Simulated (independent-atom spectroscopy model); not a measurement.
## Electron backscattering and penetration of SiS₂

Material: SiS₂, density 2.285 g/cm³ (from a DFT-relaxed cell). Monte Carlo simulation with 6000 electron tracks, free-atom Dirac elastic cross sections and the Joy-Luo stopping power; no straggling, secondaries or channelling.

Beam tilt 0° from the normal.

```tsv
beam (keV)	backscatter coefficient	mean exit energy / beam energy	depth holding 99 % of tracks (nm)	median deposition depth (nm)	radius holding 90 % of exits (nm)
3	0.21	0.64	160	55	90
7	0.19	0.63	630	220	370
10	0.19	0.63	1200	410	660
```

Run: 0.87 s of CPU time on 1 thread of Intel(R) Xeon(R) Processor @ 2.60GHz (shared host), peak memory 0.87 GiB.
